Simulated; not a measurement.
Computed with DFT PBEsol, scalar-relativistic, plane waves, PAW.

Plane waves to 420 eV, a k mesh through Γ of 9×9×9 on the computed 4-atom cell and Gaussian smearing (0.02 eV); no spin polarisation.

Structure with the computed forces (eV/Å) in the last three columns:

```xyz
4
Lattice="1.9182 1.1075 6.2695 -1.9182 1.1075 6.2695 0.0000 -2.2149 6.2695" Properties=species:S:1:pos:R:3:forces:R:3 pbc="T T T" pressure_GPa=4.52
Zn    0.0000    0.0000   18.7803    0.0000    0.0000    0.6280
Ga    0.0000    0.0000    9.4255    0.0000    0.0000   -0.7340
As    0.0000    0.0000   16.4399    0.0000    0.0000    0.1580
S     0.0000    0.0000    7.0777    0.0000    0.0000   -0.0520
```

Stress tensor (GPa, compression positive):

```
4.78 0.00 0.00
0.00 4.78 0.00
0.00 0.00 4.00
```

The PBEsol single point behind this (4 atoms in its input) needed 44 s of wall time on one thread (processor not recorded). The program was a development build.
